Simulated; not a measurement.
Screening note. When a metal or semiconductor film converts to its oxide, the product takes more or less room than the layer it consumed. Under 1 the scale is porous; far over 2 it tends to buckle or spall.

The reference row is sapphire. A film 5 nm thick converts fully, free to grow only along its normal.

Levels of theory: volume per atom: PBEsol, relaxed cell; the element's atomic volume: PBEsol, the element in its room-temperature structure; ΔH_f: PBEsol, 0 K, against the elements in the same set-up, no fitted corrections.

Runs started from generated or typed cells of the structure named: sapphire; In2O3. No claim is made that these are known or stable phases: WO3 (ReO3 type); NbO2 (rutile). Over 15 meV/atom above the lowest phase of their formula at hand: WO3 (ReO3 type) (29 meV/atom, PBEsol). Spin–orbit coupling is left out unless named. ΔH_f counts from the lowest computed solid of each element, oxygen or nitrogen as a molecular crystal: Al (Fm-3m), In (I4/mmm), Nb (Im-3m), O (C2/m, antiferromagnetic), W (Im-3m).

```csv
crystal,V (Å³/atom),atoms per host atom,V of the element (Å³/atom),ΔH_f (eV/atom)
WO3 (ReO3 type),13.71,4.000,15.69,−2.128
"sapphire (α-Al2O3), reference",8.56,2.500,16.17,−3.055
NbO2 (rutile),11.65,3.000,17.48,−2.546
In2O3 (bixbyite),13.12,2.500,25.56,−1.611
```

Model: volume per host atom = V × atoms per host atom; ratio = product volume per host atom/element's volume; thickness = start × ratio.

Task: From the table, find product volume per host atom, Pilling–Bedworth ratio and final thickness for In2O3.

Result: 
- product volume per host atom: 13.12 × 2.500 = 32.800 Å³
- Pilling–Bedworth ratio: 32.800/25.56 = 1.283
- final thickness: 5 × 1.283 = 6.4 nm

Task: Which order results for Pilling–Bedworth ratio (lowest first)?

Result: The same steps for every row:

```csv
crystal,product volume per host atom (Å³),Pilling–Bedworth ratio,final thickness (nm)
WO3 (ReO3 type),54.840,3.495,17.5
"sapphire (α-Al2O3), reference",21.400,1.323,6.6
NbO2 (rutile),34.950,1.999,10.0
In2O3 (bixbyite),32.800,1.283,6.4
```

In order of Pilling–Bedworth ratio, lowest first: In2O3 (1.283 ± 0.043) ≈ sapphire (1.323 ± 0.044), NbO2 (rutile) (1.999 ± 0.066), WO3 (ReO3 type) (3.495 ± 0.12). The ± follows from allowances picked for this note (volume per atom 1 %, element's atomic volume 1 %, 3 % for the model), carried to first order and added in quadrature; ≈ joins neighbours closer than their two ± added in quadrature.

Under 1: none. From 1 to 2: sapphire, In2O3. At 2 within its ±: NbO2 (rutile). Over 2: WO3 (ReO3 type).

Grown layers are often amorphous and less dense than these crystals (thermal SiO2 exceeds the quartz figure). Phases over 50 meV/atom above the lowest one at hand were not drawn (by r²SCAN where it compared them, else by the largest value; a layered or molecular lowest phase counts only with a dispersion term); other phases could lie lower still. The rows are a sample and no shortlist: familiar crystals first, some related and some not, whatever their agreement with measurement; tables with many equal figures were not kept. Limits of the draw: ΔH_f under −0.1 eV/atom, no layered crystals; for ΔH_f, runs without a dispersion term, no Mn, and elements whose lowest cell is their usual one. As a rule kept out of such tables: 4f compounds, open-shell compounds run without a Hubbard term (NbO2, 4d¹, is an exception: undistorted rutile cell, no moments set, no Hubbard term), cells found unstable in the tests at hand, cells close to a higher symmetry, and runs set to a pressure or over 12 % in volume from the crystal's fullest run.
